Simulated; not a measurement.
BN (zinc blende, space group No. 216) at seven volumes, plane-wave PAW HSE06, scaled uniformly. One row is withheld.

| V (Å³/atom) | P (GPa) | gap on the k-mesh (eV) |
|---|---|---|
| 5.288 | 45.02 | 5.92 |
| 5.463 | 27.85 | 5.88 |
| 5.637 | 12.94 | 5.84 |
| 5.811 | -0.04 | 5.80 |
| 5.986 | ? | ? |
| 6.160 | -21.18 | 5.72 |
| 6.334 | -29.74 | 5.68 |

Problem. Fit the shown pressures and predict the withheld one.

Solution. P = (3/2)B₀(x^(7/2) − x^(5/2))[1 + (3/4)(B′ − 4)(x − 1)] with x = (V₀/V)^(2/3). Least squares on the six rows gives V₀ = 5.811 Å³/atom, B₀ = 403 GPa, B′ = 3.61. At V = 5.986, x = 0.9804 and P = -11.33 GPa. The run itself gave -11.34 GPa.

Problem. Do the same for the gap.

Solution. A parabola in y = ln(V/V₀) gives E_g = 5.80 + (-1.3)y + (-1)y² eV; at y = 0.0297 that is 5.76 eV. The run gave 5.76 eV.

Space group F-43m (zinc blende). The cell was relaxed with HSE06 under the symmetry of its start.

Potentials: the earlier of the program's two PAW sets. The files were generated under PBE; for other functionals the program regenerates the frozen cores, and for LDA and PBEsol the local potential too.
